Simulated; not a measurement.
ZrGeS (P4/nmm), relaxed with LDA (plane waves, PAW): a = b = 3.576 Å, c = 7.930 Å, α = β = γ = 90.00°.

- ΔH_f (eV/atom): -1.32
- B₀ by P(V) fit (GPa): 139

Question: The same phase is relaxed and computed with PBEsol in the same code. What are the cell and these values now?

Answer: a = 3.6023 Å, b = 3.6023 Å, c = 7.9835 Å, α = 90.00°, β = 90.00°, γ = 90.00°.

- ΔH_f (eV/atom) = -1.27
- B₀ by P(V) fit (GPa) = 132

Standing as an ambient phase not checked: ZrGeS, P4/nmm (Zr on 2c, Ge on 2a, S on 2c). All cells were relaxed under the symmetry of their starts (and spin orders); stability against distortions was not tested throughout. Rows with no word on spin ran without spin polarisation. Scalar-relativistic: spin–orbit coupling is off unless named, which matters more the heavier the elements.

Potentials: the later of the program's two PAW sets.

The program is a plane-wave DFT code.

Formation energies count from the lowest solids of the elements computed at the same level, not from gases.
